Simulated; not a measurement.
AgI (zinc blende), relaxed with PBEsol (plane waves, PAW): a = 6.4498 Å, b = 6.4498 Å, c = 6.4498 Å, α = 90.00°, β = 90.00°, γ = 90.00°.

```
Property                         Result
-------------------------------  ------
gap (eV)                           1.20
ΔH_f (eV/atom)                    -0.19
B₀ by P(V) fit (GPa)               34.2
K_Hill (GPa)                       34.3
G_Hill (GPa)                        6.5
ε∞                                 5.58
electron conductivity mass (mₑ)    0.15
Θ_D (K)                             111
```

**Question.** The same phase is relaxed and computed with r²SCAN in the same code. What are the cell and these values now?

**Answer.** a = b = c = 6.576 Å, α = β = γ = 90.00°.

* **gap (eV)**: 1.82
* **ΔH_f (eV/atom)**: -0.31
* **B₀ by P(V) fit (GPa)**: 29.1
* **K_Hill (GPa)**: 29.1
* **G_Hill (GPa)**: 5.0
* **ε∞**: 4.63
* **electron conductivity mass (mₑ)**: 0.20
* **Θ_D (K)**: 97.9

All cells were relaxed under the symmetry of their starts (and spin orders); stability against distortions was not tested throughout. Rows with no word on spin ran without spin polarisation. Spin–orbit coupling is left out wherever it is not named.

Potentials: the later of the program's two PAW sets.

The program is a plane-wave DFT code.

Formation energies count from the lowest solids of the elements computed at the same level, not from gases.
